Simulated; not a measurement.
Rb2InAgF6:
Space group Fm-3m (No. 225); a = 8.712 Å, b = 8.712 Å, c = 8.712 Å, α = 90.00°, β = 90.00°, γ = 90.00°

```
atom  site  symmetry       x       y       z
----  ----  --------  ------  ------  ------
Rb      8c      -43m  0.2500  0.2500  0.2500
In      4a      m-3m  0.0000  0.0000  0.0000
Ag      4b      m-3m  0.5000  0.5000  0.5000
F      24e      4m.m  0.0000  0.0000  0.2356
```
(The calculation used a cell of 10 atoms; values per cell refer to that cell.)

This is the LDA-relaxed structure.

All from plane-wave PAW LDA, unless another level is named. Estimate the Born charges (a third of the trace).

Rb +1.26, In +3.11, Ag +1.32, F -1.16 e.

What about the electronic dielectric constant ε∞ (DFPT)?

2.71.

The workflow started from a Materials Project entry (that database holds measured and hypothetical structures alike); the Crystallography Open Database copy checked does not list it. Its standing as an ambient phase is unchecked. The LDA relaxation kept the symmetry of its start. At this level the phase is dynamically unstable (imaginary phonons). The run is not spin-polarised. Scalar-relativistic: spin–orbit coupling is off unless named, which matters more the heavier the elements.

Potentials: the later of the program's two PAW sets.
